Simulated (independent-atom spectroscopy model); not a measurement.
Model calculation of the angle-resolved photoelectron peak ratio of a uniform film on a substrate, with effective attenuation lengths from TPP-2M inelastic mean free paths (nominal band gaps) corrected for elastic scattering by the single-scattering albedo, Dirac-Hartree-Slater cross sections, magic-angle geometry in the dipole approximation. Angles are from the surface normal. Film WSe₂ (8.78 g/cm³) on GaN (6.15 g/cm³), photon energy 1486.7 eV, peaks W 4d5/2 (film) and Ga 2p3/2 (substrate).

Attenuation lengths: 1.75 nm for the film peak in the film, 0.717 nm for the substrate peak in the film and 0.707 nm in the substrate.

Question: The model is R = R∞·[1 − exp(−d/(L_f cos θ))]/exp(−d/(L_s cos θ)), with L_f and L_s the lengths of the film and substrate peaks in the film, and R∞ = 0.3916 the ratio of the two bulk signals. How thick is the film?

```tsv
emission angle (°)	film/substrate ratio
0	1.26
10	1.31
20	1.47
30	1.83
40	2.59
45	3.30
50	4.50
55	6.70
```

Answer: d = 1.3 nm. At normal emission 1 − exp(−d/L_f) = 0.524 and exp(−d/L_s) = 0.163, which gives R ≈ 1.26.
